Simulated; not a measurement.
A plane-wave DFT run (scalar-relativistic PAW potentials unless the input names others): input and command.

```yaml
crystal:
  lattice:
    - [4.0044515697, 0.0, 0.0]
    - [0.0, 4.0044515697, 0.0]
    - [0.0, 0.0, 4.0044515697]
  atoms:
    - { symbol: Zn, position: [0.0, 0.0, 0.0] }
    - { symbol: Pd, position: [0.0, 0.5, 0.5] }
    - { symbol: Pd, position: [0.5, 0.0, 0.5] }
    - { symbol: Pd, position: [0.5, 0.5, 0.0] }
basis:
  ecutwfc: "120 eV"
kpoints:
  mp_grid: { grid: [12, 12, 12] }
hamiltonian:
  xc: lda
scf:
  occupations: { method: gaussian, width: 0.1 }
  max_iter: 80
output:
  forces: true
  eigenvalues: true
  stress: true
```

```bash
dft run input.yaml --threads 1 --pin off --max-ram 1331MiB --backend cpu --events-out ev --progress --plain --runs-dir out
```

Abridged log:
```
Basis set: ecut = 120 eV, 179 PW (Γ)
Bands: 40, of which v1, the nominal top of the filled ones, is band 33 counted from 1 (32 counted from 0)
Symmetry: 48 space group operations
k-points: 84 of 1728
SCF iter   1: F=—  HF=-23460.896986 eV  |F-HF|=—  |Δ(HF+E_count)|=         —  Δρ=8.40e-1  dr2=3.49e2  ethr=1.77e-3  ⟨swp⟩=5.8  Hψ=11393  notcnv=0  defer=2
SCF iter   2: F=—  HF=-23308.962292 eV  |F-HF|=—  |Δ(HF+E_count)|=    1.52e2  Δρ=3.99e-1  dr2=1.04e2  ethr=1.77e-3  ⟨swp⟩=4.2  Hψ=9891  notcnv=0  defer=174
SCF iter   3: F=—  HF=-23255.102774 eV  |F-HF|=—  |Δ(HF+E_count)|=    5.39e1  Δρ=4.45e-2  dr2=1.01e0  ethr=1.77e-3  ⟨swp⟩=3.2  Hψ=9195  notcnv=0  defer=192
SCF iter   4: F=—  HF=-23254.731785 eV  |F-HF|=—  |Δ(HF+E_count)|=   3.71e-1  Δρ=9.19e-3  dr2=4.04e-2  ethr=1.54e-3  ⟨swp⟩=2.2  Hψ=6229  notcnv=0  defer=174
SCF iter   5: F=—  HF=-23254.708839 eV  |F-HF|=—  |Δ(HF+E_count)|=   2.29e-2  Δρ=1.91e-3  dr2=2.37e-3  ethr=6.11e-5  ⟨swp⟩=2.0  Hψ=5736  notcnv=0  defer=177
SCF iter   6: F=—  HF=-23254.707794 eV  |F-HF|=—  |Δ(HF+E_count)|=   1.04e-3  Δρ=1.45e-4  dr2=1.28e-5  ethr=3.59e-6  ⟨swp⟩=2.0  Hψ=4920  notcnv=0  defer=177
SCF iter   7: F=—  HF=-23254.707786 eV  |F-HF|=—  |Δ(HF+E_count)|=   7.76e-6  Δρ=2.28e-5  dr2=6.06e-7  ethr=1.95e-8  ⟨swp⟩=2.0  Hψ=4989  notcnv=0  defer=177
SCF iter   8: F=-23254.707786 eV  HF=-23254.707786 eV  |F-HF|=1.11e-9  |Δ(HF+E_count)|=   2.26e-7  Δρ=1.77e-6  dr2=1.82e-9  ethr=1.52e-10  ⟨swp⟩=8.3  Hψ=11812  notcnv=0
SCF 1 converged in 8 iterations: F = -23254.707786 eV  dr2 = 1.82e-9
SCF converged after 8 iterations
Free energy (F): -23254.707786 eV
Harris-Foulkes:  -23254.707786 eV  (|F-HF|=1.11e-9)
Internal energy: -23254.699952 eV  (E = F + TS)
E sigma→0 (E₀):  -23254.703869 eV
Entropy (-TS):   -0.007833 eV (-1.958 meV/atom)
Fermi energy:    17.861374 eV
--- Forces (eV/Å), atoms counted from 1 ---
  atom   1  Zn     0.00000000     0.00000000     0.00000000
  atom   2  Pd     0.00000000     0.00000000     0.00000000
  atom   3  Pd     0.00000000     0.00000000     0.00000000
  atom   4  Pd     0.00000000     0.00000000     0.00000000
--- Stress (GPa, compression-positive) ---
      -62.470970       0.000000       0.000000
        0.000000     -62.470970       0.000000
        0.000000       0.000000     -62.470970
  P = ⅓ Tr σ = -62.4710 GPa (-624.710 kbar)
```

Problem. What should be changed?

Solution. The fault is a cutoff far too low (basis.ecutwfc: 420 → "120 eV", the first being the value of the sound run). Setting it back cures it. The log, from which this was withheld above, says: «Warning: basis.ecutwfc = 120 eV is below the records' recommended 420 eV, and the density's cutoff is lower with it unless basis.ecutrho_ratio is high enough to keep the records' density cutoff: compare with a run at a higher cutoff» The run converged all the same, with an energy at zero smearing 131.5 eV/atom above the reference's, pressure -62.47 GPa, largest force 0.000 eV/Å, no gap on the mesh, so convergence alone doesn't show that an input is right. A reference run from the same start on usual settings converged with pressure -20.73 GPa, largest force 0.000 eV/Å, no gap on the mesh.

Cost: of two timed runs behind this (inputs of 4 atoms), the shorter needed 5.8 s of wall time and the longer 19 s, on one thread (processor not recorded). Of these: LDA single point, 19 s. The program was a development build.
